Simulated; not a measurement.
A starting guess for C12S13Zn4:

```xyz
58
Lattice="0.0000 12.9529 12.9529 12.9529 0.0000 12.9529 12.9529 12.9529 0.0000" Properties=species:S:1:pos:R:3 pbc="T T T"
S      6.4765     6.4765     6.4765
S     19.4294    19.4294    19.4294
Zn     7.8102     7.8102     7.8102
Zn     5.1428     5.1428     7.8102
Zn     5.1428     7.8102     5.1428
Zn     7.8102     5.1428     5.1428
Zn    20.7631    20.7631    18.0957
Zn    18.0957    18.0957    18.0957
Zn    20.7631    18.0957    20.7631
Zn    18.0957    20.7631    20.7631
S      7.5371     5.4158     2.8450
S      5.4158     7.5371     2.8450
S      5.4158     5.4158    10.1079
S      7.5371     7.5371    10.1079
S      2.8450     7.5371     5.4158
S      2.8450     5.4158     7.5371
S     10.1079     5.4158     5.4158
S     10.1079     7.5371     7.5371
S      5.4158     2.8450     7.5371
S      7.5371     2.8450     5.4158
S      5.4158    10.1079     5.4158
S      7.5371    10.1079     7.5371
S     18.3687    20.4901    23.0609
S     20.4901    18.3687    23.0609
S     18.3687    18.3687    15.7979
S     20.4901    20.4901    15.7979
S     20.4901    15.7979    20.4901
S     18.3687    15.7979    18.3687
S     18.3687    23.0609    20.4901
S     20.4901    23.0609    18.3687
S     15.7979    18.3687    18.3687
S     15.7979    20.4901    20.4901
S     23.0609    18.3687    20.4901
S     23.0609    20.4901    18.3687
C      6.4765     6.4765     2.0650
C      6.4765     6.4765    10.8879
C      2.0650     6.4765     6.4765
C     10.8879     6.4765     6.4765
C      6.4765     2.0650     6.4765
C      6.4765    10.8879     6.4765
C     19.4294    19.4294    23.8409
C     19.4294    19.4294    15.0179
C     19.4294    15.0179    19.4294
C     19.4294    23.8409    19.4294
C     15.0179    19.4294    19.4294
C     23.8409    19.4294    19.4294
C      6.4765     6.4765     0.6050
C      6.4765     6.4765    12.3479
C      0.6050     6.4765     6.4765
C     12.3479     6.4765     6.4765
C      6.4765     0.6050     6.4765
C      6.4765    12.3479     6.4765
C     19.4294    19.4294    25.3009
C     19.4294    19.4294    13.5579
C     19.4294    13.5579    19.4294
C     19.4294    25.3009    19.4294
C     13.5579    19.4294    19.4294
C     25.3009    19.4294    19.4294
```

Problem. What pressure and largest force component does DFT-PBE+D3(BJ) with PAW potentials find here?

Solution. -0.2 GPa and 2.71 eV/Å.

Problem. Cell and atoms are relaxed under the start's symmetry. What changes?

Solution. The volume shrinks by 7.7 % and the energy changes by -55 meV/atom; space group Fm-3m. Structure at the end of this first relaxation, on a coarse k-mesh:
```xyz
58
Lattice="0.0000 12.6123 12.6123 12.6123 0.0000 12.6123 12.6123 12.6123 0.0000" Properties=species:S:1:pos:R:3 pbc="T T T"
S      6.3061     6.3061     6.3061
S     18.9184    18.9184    18.9184
Zn     7.6080     7.6080     7.6080
Zn     5.0043     5.0043     7.6080
Zn     5.0043     7.6080     5.0043
Zn     7.6080     5.0043     5.0043
Zn    20.2203    20.2203    17.6166
Zn    17.6166    17.6166    17.6166
Zn    20.2203    17.6166    20.2203
Zn    17.6166    20.2203    20.2203
S      7.4204     5.1918     2.6687
S      5.1918     7.4204     2.6687
S      5.1918     5.1918     9.9435
S      7.4204     7.4204     9.9435
S      2.6687     7.4204     5.1918
S      2.6687     5.1918     7.4204
S      9.9435     5.1918     5.1918
S      9.9435     7.4204     7.4204
S      5.1918     2.6687     7.4204
S      7.4204     2.6687     5.1918
S      5.1918     9.9435     5.1918
S      7.4204     9.9435     7.4204
S     17.8041    20.0327    22.5558
S     20.0327    17.8041    22.5558
S     17.8041    17.8041    15.2810
S     20.0327    20.0327    15.2810
S     20.0327    15.2810    20.0327
S     17.8041    15.2810    17.8041
S     17.8041    22.5558    20.0327
S     20.0327    22.5558    17.8041
S     15.2810    17.8041    17.8041
S     15.2810    20.0327    20.0327
S     22.5558    17.8041    20.0327
S     22.5558    20.0327    17.8041
C      6.3061     6.3061     2.0230
C      6.3061     6.3061    10.5892
C      2.0230     6.3061     6.3061
C     10.5892     6.3061     6.3061
C      6.3061     2.0230     6.3061
C      6.3061    10.5892     6.3061
C     18.9184    18.9184    23.2015
C     18.9184    18.9184    14.6353
C     18.9184    14.6353    18.9184
C     18.9184    23.2015    18.9184
C     14.6353    18.9184    18.9184
C     23.2015    18.9184    18.9184
C      6.3061     6.3061     0.6120
C      6.3061     6.3061    12.0003
C      0.6120     6.3061     6.3061
C     12.0003     6.3061     6.3061
C      6.3061     0.6120     6.3061
C      6.3061    12.0003     6.3061
C     18.9184    18.9184    24.6126
C     18.9184    18.9184    13.2243
C     18.9184    13.2243    18.9184
C     18.9184    24.6126    18.9184
C     13.2243    18.9184    18.9184
C     24.6126    18.9184    18.9184
```

The cell is a constructed one: a hypothetical metal-organic framework on the MOF-5 net, with Zn4S nodes and acetylenebis(carbodithioate) linkers; neither database checked (COD, Materials Project) lists it. Whether it is the stable phase at ambient conditions was not checked. Symmetry was held in the PBE+D3(BJ) relaxation; its stability against distortions is not shown here.

Potentials: the later of the program's two PAW sets.
